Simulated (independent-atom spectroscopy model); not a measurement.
Model calculation of the refractive index n = 1 − δ + i β from Henke atomic scattering factors, independent atoms; the tables cover 30 eV to 30 keV.

The intended calculation: TbVO₄, density 5.61 g/cm³, photon energy 6930.3 eV.

Question: This was typed. What does the program do?

```yaml
formula: TbVO4
density: 0.561   # g/cm3
photon_energy: 6930.3   # eV
```

Answer: It runs and returns δ = 1.983e-06, β = 1.283e-07. The density was typed ten times too small, and δ and β scale with it. The sound input gives δ = 1.983e-05 and β = 1.283e-06.
